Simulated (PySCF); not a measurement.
A molecule has these computed properties:

| Property | Result |
|---|---|
| mean static polarisability (CAM-B3LYP/def2-TZVPD, PySCF; gas phase, geometry B3LYP-D3(BJ)/def2-TZVPD) | 17.8 bohr³ |
| highest occupied level (B3LYP/def2-TZVPD, PySCF; gas phase, geometry B3LYP-D3(BJ)/def2-TZVPD) | -17.94 eV |
| highest occupied level (CAM-B3LYP/def2-TZVPD, PySCF; gas phase, geometry B3LYP-D3(BJ)/def2-TZVPD) | -19.60 eV |
| orbital gap (CAM-B3LYP/def2-TZVPD, PySCF; gas phase, geometry B3LYP-D3(BJ)/def2-TZVPD) | 13.66 eV |
| highest occupied level (ωB97X/def2-TZVPD, PySCF; gas phase, geometry B3LYP-D3(BJ)/def2-TZVPD) | -20.68 eV |
| orbital gap (B3LYP/def2-TZVPD, PySCF; gas phase, geometry B3LYP-D3(BJ)/def2-TZVPD) | 10.51 eV |
| orbital gap (ωB97X/def2-TZVPD, PySCF; gas phase, geometry B3LYP-D3(BJ)/def2-TZVPD) | 15.92 eV |
| mean static polarisability (PBE/def2-TZVPD, PySCF; gas phase, geometry B3LYP-D3(BJ)/def2-TZVPD) | 17.9 bohr³ |
| mean static polarisability (ωB97X/def2-TZVPD, PySCF; gas phase, geometry B3LYP-D3(BJ)/def2-TZVPD) | 17.6 bohr³ |

Q: Which substance is it?
A. C2H5S (SMILES CC[S], multiplicity 2)
B. H2BeOS (SMILES [OH][Be][SH])
C. GeS (SMILES [S]=[Ge])
D. H3S+ (SMILES [SH3+])

A: D, H3S+ (SMILES [SH3+]). The others differ: H2BeOS (SMILES [OH][Be][SH]) has highest occupied level -8.89 eV (CAM-B3LYP/def2-TZVPD, PySCF; gas phase, geometry PBE0-D3(BJ)/def2-TZVP) and highest occupied level -9.95 eV (ωB97X/def2-TZVPD, PySCF; gas phase, geometry PBE0-D3(BJ)/def2-TZVP); C2H5S (SMILES CC[S], multiplicity 2) has mean static polarisability 50.0 bohr³ (PBE/def2-TZVPD, PySCF; gas phase, geometry PBE0-D3(BJ)/def2-TZVP) and mean static polarisability 47.4 bohr³ (CAM-B3LYP/def2-TZVPD, PySCF; gas phase, geometry PBE0-D3(BJ)/def2-TZVP); GeS (SMILES [S]=[Ge]) has mean static polarisability 52.4 bohr³ (CAM-B3LYP/def2-TZVPD, PySCF; gas phase, geometry B3LYP-D3(BJ)/def2-TZVP) and highest occupied level -7.70 eV (B3LYP/def2-TZVPD, PySCF; gas phase, geometry B3LYP-D3(BJ)/def2-TZVP).
